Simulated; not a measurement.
Total density of states per atom from the unnamed program at the PBEsol level (PAW), in 0.25 eV bins, energy from the Fermi level:

| E (eV) | states/eV/atom |
|---|---|
| -7.85 | 0.00 |
| -7.60 | 0.00 |
| -7.35 | 0.00 |
| -7.10 | 0.00 |
| -6.85 | 0.00 |
| -6.60 | 0.29 |
| -6.35 | 1.22 |
| -6.10 | 0.73 |
| -5.85 | 0.41 |
| -5.60 | 0.29 |
| -5.35 | 0.22 |
| -5.10 | 0.17 |
| -4.85 | 0.14 |
| -4.60 | 0.11 |
| -4.35 | 0.09 |
| -4.10 | 0.07 |
| -3.85 | 0.06 |
| -3.60 | 0.05 |
| -3.35 | 0.49 |
| -3.10 | 0.76 |
| -2.85 | 0.62 |
| -2.60 | 0.68 |
| -2.35 | 0.88 |
| -2.10 | 0.86 |
| -1.85 | 0.81 |
| -1.60 | 0.76 |
| -1.35 | 0.72 |
| -1.10 | 0.65 |
| -0.85 | 0.40 |
| -0.60 | 0.26 |
| -0.35 | 0.16 |
| -0.10 | 0.09 |
| 0.15 | 0.07 |
| 0.40 | 0.13 |
| 0.65 | 0.19 |
| 0.90 | 0.31 |
| 1.15 | 0.59 |
| 1.40 | 1.06 |
| 1.65 | 0.83 |
| 1.90 | 0.53 |
| 2.15 | 0.53 |
| 2.40 | 0.43 |
| 2.65 | 0.45 |
| 2.90 | 0.42 |
| 3.15 | 0.50 |
| 3.40 | 0.97 |
| 3.65 | 0.84 |
| 3.90 | 0.59 |
| 4.15 | 0.57 |
| 4.40 | 0.93 |
| 4.65 | 1.00 |

Problem. Which compound is it?
A. GaBi, zinc blende
B. Sr3BiN, anti-perovskite
C. GaNi3, Cu3Au type
D. GaN, zinc blende

Solution. A, GaBi, zinc blende. Within 0.5 eV of the Fermi level: Bi 6p 55 %, Ga 4p 28 %, Ga 4s 10 %. Projections are on Löwdin-orthogonalised atomic valence shells; empty p or d shells of many metals are not among them.

Space group F-43m (zinc blende). The first step of the workflow began from a Materials Project structure, measured or hypothetical; the Crystallography Open Database copy checked does not list it. With Ga and Bi taken as one species the cell has the higher symmetry Fd-3m, so it may be an ordered model of a mixed-site phase. Its standing as an ambient phase is unchecked. The PBEsol relaxation kept the symmetry of its start; its stability against distortions is not shown here. Spin–orbit coupling is left out wherever it is not named.

Potentials: the later of the program's two PAW sets.
